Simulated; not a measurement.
HgSe in space group P3_221 (No. 154; Hg on 3a, Se on 3b) at seven volumes, the unnamed program at the PBE level (PAW), shape and atoms relaxed at each. One row is withheld.

| V (Å³/atom) | P (GPa) | gap on the k-mesh (eV) |
|---|---|---|
| 27.302 | 1.10 | 0.83 |
| 28.202 | ? | ? |
| 29.102 | 0.25 | 1.08 |
| 30.002 | 0.00 | 1.19 |
| 30.902 | -0.19 | 1.30 |
| 31.802 | -0.32 | 1.39 |
| 32.702 | -0.40 | 1.48 |

Fit the shown pressures and predict the withheld one.

P = (3/2)B₀(x^(7/2) − x^(5/2))[1 + (3/4)(B′ − 4)(x − 1)] with x = (V₀/V)^(2/3). Least squares on the six rows gives V₀ = 29.979 Å³/atom, B₀ = 7.5 GPa, B′ = 10.35. At V = 28.202, x = 1.0416 and P = 0.62 GPa. The run itself gave 0.62 GPa.

Do the same for the gap.

A parabola in y = ln(V/V₀) gives E_g = 1.19 + (3.6)y + (-3)y² eV; at y = -0.0611 that is 0.96 eV. The run gave 0.96 eV.

This is the cinnabar structure, which HgSe takes under pressure; at ambient conditions it is zincblende (space group No. 216). The starting cell was built from the structure type, not from a measured one. The PBE relaxation kept the symmetry of its start; whether a distortion lowers the energy is not shown. A crystal of weakly bound chains computed without a dispersion correction: the cell and the soft elastic constants depend strongly on that. Spin–orbit coupling is left out wherever it is not named.

Potentials: the later of the program's two PAW sets.
